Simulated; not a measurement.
**Structure relaxation, ScF3**

The start is a generated cell, ScF3 placed in the AFLOW prototype A3B_hP4_191_bc_a (as in Li3N). Cell shape, volume and atoms are optimised at zero target pressure with PBEsol (plane waves to 420 eV, PAW, scalar-relativistic). The first steps use a coarse 7×7×5 k-mesh.

Initial structure:
```
ScF3
1.0
    4.15353     0.00000     0.00000
   -2.07677     3.59707     0.00000
    0.00000     0.00000     4.39871
F Sc
3 1
Direct
  0.00000   0.00000   0.50000
  0.33333   0.66667   0.00000
  0.66667   0.33333   0.00000
  0.00000   0.00000   0.00000
```

Problem. How large is the pressure on the unrelaxed cell, and of which sign?

Solution. -18.5 GPa (negative: the cell is under tension).

Problem. By how much does the energy per atom fall from start to end?

Solution. 0.29 eV/atom.

Problem. How do the shortest distances between atoms change?

Solution. The closest pairs of elements (up to four, under 3.6 Å), start → end: F–Sc 2.20 → 2.00 Å; F–F 2.40 → 2.20 Å.

Problem. What band gap does the relaxed structure have at this level?

Solution. 5.04 eV, indirect (valence top at H, conduction bottom at M) (no spin-orbit coupling).

Problem. Give the final cell and atomic positions.

Solution. 
```cif
data_F3Sc
_chemical_formula_sum 'F3 Sc1'
_space_group_name_H-M_alt 'P6/mmm'
_space_group_IT_number 191
_space_group_name_Hall '-P 6 2'
_cell_length_a 3.80383
_cell_length_b 3.80383
_cell_length_c 4.00349
_cell_angle_alpha 90.000
_cell_angle_beta 90.000
_cell_angle_gamma 120.000
loop_
_atom_site_label
_atom_site_type_symbol
_atom_site_symmetry_multiplicity
_atom_site_Wyckoff_symbol
_atom_site_fract_x
_atom_site_fract_y
_atom_site_fract_z
_atom_site_occupancy
F1 F 1 b 0.00000 0.00000 0.50000 1
F2 F 2 c 0.33333 0.66667 0.00000 1
Sc1 Sc 1 a 0.00000 0.00000 0.00000 1
```

The space group stays P6/mmm (No. 191) (the run could not lower it); the end is AFLOW prototype A3B_hP4_191_bc_a (as in Li3N), with 4 atoms in the primitive cell. Final values are on a 10×10×8 k-mesh of the relaxed cell. No spin polarisation in the result.

The run could not lower the symmetry of its start; a shaken copy of this end point relaxes with PBEsol to P-3m1 (No. 164), 0.044 eV/atom lower.

The first start was generated by placing the elements on the sites of a structure type. A measured structure of ScF3 has the same space group, P6/mmm (No. 191); the sites were not compared with it.
